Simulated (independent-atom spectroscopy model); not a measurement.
## Ti₂CCl₂: neutron scattering length density

Material: Ti₂CCl₂, density 3.54 g/cm³ (from a DFT-relaxed cell). Calculated from tabulated bound coherent scattering lengths (real part) and cross sections, with absorption scaled as 1/v; nuclear scattering only.

Wavelength 0.5 Å.

| Quantity | Value |
| --- | --- |
| Scattering length density | 2.27 × 10⁻⁶ Å⁻² |
| Critical q | 0.0107 Å⁻¹ |
| Absorption coefficient | 0.263 cm⁻¹ |
| Incoherent coefficient | 0.195 cm⁻¹ |
| N × coherent cross section (no crystal structure) | 0.377 cm⁻¹ |
| 1/e length, absorption and incoherent | 21.9 mm |
| X-ray scattering length density at Cu Kα (rₑNΣf₁, Henke) | 28.7 × 10⁻⁶ Å⁻² |
